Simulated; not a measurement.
Input:

Input:
```yaml
crystal:
  lattice:
    - [-1.7314605343, 1.7314605343, 5.8683455725]
    - [1.7314605343, -1.7314605343, 5.8683455725]
    - [1.7314605343, 1.7314605343, -5.8683455725]
  atoms:
    - { symbol: Ta, position: [0.750168675, 0.250168675, 0.5] }
    - { symbol: Ta, position: [0.000168675, 0.000168675, 0.0] }
    - { symbol: As, position: [0.332431325, 0.832431325, 0.5] }
    - { symbol: As, position: [0.582431325, 0.582431325, 0.0] }
kpoints:
  mp_grid: { grid: [17, 17, 17] }
  band_path:
    path:
      - [[0.0, 0.0, 0.0], [0.0, 0.0, 0.5], [0.25, 0.25, 0.25], [0.0, 0.5, 0.0], [0.0, 0.0, 0.0], [0.5, 0.5, -0.5], [0.2717637557, 0.7282362443, -0.2717637557]]  # Γ-X-P-N-Γ-M-S
      - [[-0.2717637557, 0.2717637557, 0.2717637557], [0.0, 0.0, 0.0]]  # S_0-Γ
      - [[0.0, 0.0, 0.5], [-0.0435275113, 0.0435275113, 0.5]]  # X-R
      - [[0.5, 0.5, -0.0435275113], [0.5, 0.5, -0.5]]  # G-M
    npoints: 12
basis: { xc_grid: 2 }
hamiltonian:
  xc: pbe
  pseudopotentials: { paw: { folder: ./paw }, kind: paw }
scf:
  n_extra_bands: 8
  convergence: { dr2_threshold: 0.0000000001 }
  occupations: { method: gaussian, width: 0.05 }
checkpoint: { write: metal.run }
output:
  forces: true
  stress: true
  eigenvalues: true
  cutoff_correction: 700 eV
  dos:
    e_range: [-15.0, 12.0]
    de: 0.05
    nscf_kmesh: { grid: [25, 25, 25] }
    projected: { site_lists: { cell: [As, Ta] } }
```

Output (shortened):

```
basis.fft_grid_basis auto: the FFT boxes are laid along the combinations [[1, 0, 1], [0, 1, 1], [0, 0, 1]] of the cell's own vectors, 3.463, 3.463 and 6.359 Å …
Pseudopotential: Ta, paw, valence charge 13
Pseudopotential: As, paw, valence charge 15
Functional definition: PBE
Crystal: 4 atoms, lattice volume = 70.372 Å³
Basis set: ecut = 420 eV, 1395 PW (Γ), FFT grids on a1+a3, a2+a3, a3, exchange–correlation on 48×48×90 points (8 copies of the dense FFT grid, shifted against one another)
Bands: 36, of which v1, the nominal top of the filled ones, is band 28 counted from 1 (27 counted from 0)
Symmetry: 8 space group operations
Space group: I41md (ITA 109), of the structure as read, at distance tolerance 4.1e-5 Å
k-points: 405 of 4913 (time reversal used)
SCF iter   1: F=—  HF=-29581.366527 eV  |F-HF|=—  |Δ(HF+E_count)|=         —  Δρ=4.27e-2  dr2=1.44e0  ethr=3.10e-3  ⟨swp⟩=5.5  Hψ=51513  notcnv=0  defer=101
preconditioner: auto → Kerker (q_TF=auto, 2.626 Å⁻¹)
SCF iter   2: F=—  HF=-29581.095825 eV  |F-HF|=—  |Δ(HF+E_count)|=   2.71e-1  Δρ=2.58e-2  dr2=5.22e-1  ethr=2.58e-3  ⟨swp⟩=2.0  Hψ=20312  notcnv=0  defer=721
SCF iter   3: F=—  HF=-29580.951984 eV  |F-HF|=—  |Δ(HF+E_count)|=   1.44e-1  Δρ=4.65e-3  dr2=1.86e-2  ethr=9.31e-4  ⟨swp⟩=2.0  Hψ=26563  notcnv=0  defer=721
SCF iter   4: F=—  HF=-29580.935853 eV  |F-HF|=—  |Δ(HF+E_count)|=   1.61e-2  Δρ=1.90e-3  dr2=2.94e-3  ethr=3.32e-5  ⟨swp⟩=2.0  Hψ=26908  notcnv=0  defer=721
SCF iter   5: F=—  HF=-29580.936025 eV  |F-HF|=—  |Δ(HF+E_count)|=   1.73e-4  Δρ=5.49e-4  dr2=2.52e-4  ethr=5.26e-6  ⟨swp⟩=2.1  Hψ=26303  notcnv=0  defer=721
SCF iter   6: F=—  HF=-29580.935973 eV  |F-HF|=—  |Δ(HF+E_count)|=   5.22e-5  Δρ=1.11e-4  dr2=1.14e-5  ethr=4.50e-7  ⟨swp⟩=2.0  Hψ=24377  notcnv=0  defer=721
SCF iter   7: F=—  HF=-29580.935963 eV  |F-HF|=—  |Δ(HF+E_count)|=   1.05e-5  Δρ=3.21e-5  dr2=6.52e-7  ethr=2.04e-8  ⟨swp⟩=2.6  Hψ=22292  notcnv=0  defer=721
SCF iter   8: F=—  HF=-29580.935964 eV  |F-HF|=—  |Δ(HF+E_count)|=   1.42e-6  Δρ=5.64e-6  dr2=2.87e-8  ethr=1.16e-9  ⟨swp⟩=2.0  Hψ=24167  notcnv=0  defer=721
SCF iter  10: F=-29580.935964 eV  HF=-29580.935964 eV  |F-HF|=4.00e-11  |Δ(HF+E_count)|=  2.07e-10  Δρ=2.55e-7  dr2=6.61e-11  ethr=1.00e-12  ⟨swp⟩=8.3  Hψ=71013  notcnv=0
SCF 1 converged in 10 iterations: F = -29580.935964 eV  dr2 = 6.61e-11
NSCF: frozen V_eff on 112 k-points
NSCF: frozen V_eff on 1183 k-points
SCF converged after 10 iterations
Free energy (F): -29580.935964 eV
Harris-Foulkes:  -29580.935964 eV  (|F-HF|=4.00e-11)
Internal energy: -29580.935529 eV  (E = F + TS)
E sigma→0 (E₀):  -29580.935747 eV
Entropy (-TS):   -0.000435 eV (-0.109 meV/atom)
Estimated correction to a cutoff of 700 eV: -0.002909 eV
Fermi energy:    16.449135 eV
--- Per-component energies (eV) ---
  E_band       = -586.637267
  E_kinetic    = 984.479294
  E_local      = -4602.327304  (includes V_loc(G=0)·N_el)
  E_nonlocal   = -807.914290
  E_hartree    = 2444.845329
  E_xc         = -785.433018
  E_vxc        = -617.974267  (∫ρ·V_xc dr)
  E_paw        = -20637.403375  (= ΣΔE_a)
  E_vpaw       = -432.591376  (= ΣTr[D̂ρ^β])
  E_aug_tail   = 0.000202  (compensation charges beyond the density's cutoff)
  E_ewald      = -6177.182368
  E_smearing   = -0.000435  (= −TS)
  E_closure    = 0.000000  (closes the sum)
  Σ components = -29580.935964   (vs F -29580.935964, Δ=0.00e0)
  [band-id]    e_kinetic+e_local+e_nonlocal+2·e_hartree+e_vxc+e_vpaw+e_augmentation_tail = -586.637081   (vs E_band -586.637267, Δ=1.85e-4)
--- Forces (eV/Å), atoms counted from 1 ---
  atom   1  Ta     0.00000000     0.00000000    -0.00014663
  atom   2  Ta     0.00000000     0.00000000    -0.00014663
  atom   3  As     0.00000000     0.00000000     0.00014568
  atom   4  As     0.00000000     0.00000000     0.00014568
  max |Σ_I F_I| component: 1.90e-6 eV/Å
--- Stress (GPa, compression-positive) ---
        0.001464       0.000000       0.000000
        0.000000       0.001464       0.000000
        0.000000       0.000000      -0.000042
  P = ⅓ Tr σ = 0.0010 GPa (0.010 kbar)
--- Band table (eV; the first three rows and the last of 405) ---
  k-point 0: bands = ["-51.9302", "-51.9205", "-19.3270", "-19.3270", "-19.2972", "-19.2936", "-19.2817", "-19.2809", "-19.2809", "-19.2801", "-19.2780", "-19.2697", "-18.4908", "-18.4349", "-18.4349", "-18.3129", "-18.3129", "-18.2519", "2.5037", "4.9808", …
  k-point 1: bands = ["-51.9299", "-51.9203", "-19.3283", "-19.3278", "-19.2966", "-19.2924", "-19.2866", "-19.2834", "-19.2806", "-19.2781", "-19.2753", "-19.2697", "-18.4880", "-18.4395", "-18.4382", "-18.3182", "-18.3150", "-18.2516", "2.5948", "5.0166", …
  k-point 2: bands = ["-51.9288", "-51.9198", "-19.3323", "-19.3284", "-19.2970", "-19.2915", "-19.2908", "-19.2879", "-19.2793", "-19.2775", "-19.2718", "-19.2694", "-18.4809", "-18.4511", "-18.4478", "-18.3325", "-18.3212", "-18.2510", "2.8588", "5.1106", …
  k-point 404: bands = ["-51.9253", "-51.9252", "-19.3334", "-19.3333", "-19.2923", "-19.2917", "-19.2833", "-19.2814", "-19.2779", "-19.2769", "-19.2727", "-19.2723", "-18.4552", "-18.4466", "-18.3715", "-18.3709", "-18.3053", "-18.2996", "3.5271", "3.5349", …
```

Cost: around 2.9 core-minutes (rough) on shared cores.

Space group I4_1md. The PBE relaxation kept the symmetry of its start. No spin polarisation was allowed. A small band overlap can be real or an error of a semilocal functional. Spin–orbit coupling is left out wherever it is not named.

Potentials: the earlier of the program's two PAW sets.

The program is a plane-wave DFT code.
